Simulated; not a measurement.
The relaxed structure here is a generated cell of GePd2: the first start was made by placing the elements on the sites of a structure type, and the end was not matched to a known phase here, so it may be hypothetical.

One stationary structure of GePd2. Method: r2SCAN (plane waves to 500 eV, PAW, scalar-relativistic).

```
CELL_PARAMETERS angstrom
      0.00000     5.33622     5.33622
      5.33622     0.00000     5.33622
      5.33622     5.33622     0.00000
ATOMIC_POSITIONS crystal
  Pd 0.12500 0.12500 0.12500
  Pd 0.62500 0.12500 0.12500
  Pd 0.12500 0.62500 0.12500
  Pd 0.12500 0.12500 0.62500
  Ge 0.25000 0.25000 0.25000
  Ge 0.00000 0.00000 0.00000
```

Problem. Find the space group and the Wyckoff positions (tolerance 0.01 Å).

Solution. Space group Fd-3m, origin choice 1 (No. 227); a = 10.6724 Å, b = 10.6724 Å, c = 10.6724 Å, α = 90.00°, β = 90.00°, γ = 90.00°

```json
[
 {"atom": "Pd", "site": "16d", "symmetry": ".-3m", "x": "0.6250", "y": "0.6250", "z": "0.6250"},
 {"atom": "Ge", "site": "8b", "symmetry": "-43m", "x": "0.5000", "y": "0.5000", "z": "0.5000"}
]
```

The choice of sites is not unique: with the origin shifted by (1/2, 1/2, 1/2), as in the cell above, the same structure has Pd on 16c and Ge on 8a.

This is the AFLOW prototype A2B_cF24_227_c_a (C9, as in SiO2).

Problem. Give the shortest distances between elements (the closest pairs, up to four, under 3.6 Å).

Solution. Ge–Pd 2.31 Å.

```yaml
volume_per_atom: 50.65 Å³
band_gap: zero (metallic)
Density of states at the Fermi level: about 1.2 states/eV/atom (0.05 eV Fermi–Dirac broadening, 8×8×8 k-mesh)
```

The run was done without spin polarisation, so magnetism was not tested.

The run could not lose the symmetry of its start, so the end can be a saddle point.

All atoms sit on sites fixed by symmetry, so only the cell could relax.
